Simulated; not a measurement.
A geometry of AlFe away from equilibrium: step 2 of the relaxation of a relaxed AlFe cell, doubled along one cell vector, shaken by Gaussian noise of σ = 0.08 Å a coordinate. Computed with PBE (plane waves to 420 eV, PAW, scalar-relativistic). Γ-centred k-mesh 11×6×6 on the run's cell (coarser than for final values), Fermi–Dirac smearing 0.05 eV.

```xyz
8
Lattice="3.0080 0.0114 -0.0044 0.0228 6.0053 0.0158 -0.0084 0.0150 5.6454" Properties=species:S:1:pos:R:3:forces:R:3 pbc="T T T" free_energy=-20073.477 pressure_GPa=1.6
Al     1.4950     0.0973     3.7184    0.1423   -0.7012    0.5148
Al     1.5285     3.0496     3.7227   -0.1167   -0.3039    0.2820
Al     0.1128     1.4589     2.0137   -0.9427    0.7860   -0.0172
Al    -0.0597     4.5553     2.0372    0.5329   -0.2375    0.0030
Fe     1.4630     0.0262     0.7383    0.5192   -0.3986   -0.3284
Fe     1.5340     3.0355     0.7489   -0.1233   -0.1783   -0.1312
Fe     0.0154     1.4699     5.0815   -0.1671    0.7152   -0.2297
Fe    -0.0105     4.5006     5.0623    0.1553    0.3183   -0.0932
```

Positions in Å, forces in eV/Å, free energy of the cell in eV (comparable only within this code, potentials and settings). Largest force: 1.23 eV/Å, on Al3 (atoms numbered as listed); the geometry lies 0.02 eV/atom above the end of its relaxation.

Spin-polarised start, with parallel moments on Fe.

Spin state reached: ferromagnetic (net 0.90 μB/atom), from parallel starting moments; other spin orders were not run from this start.

The end of the path is a generated cell of AlFe: the first start was made by placing the elements on the sites of a structure type, and the end was not matched to a known phase here, so it may be hypothetical. Known forms of AlFe include space group No. 221.
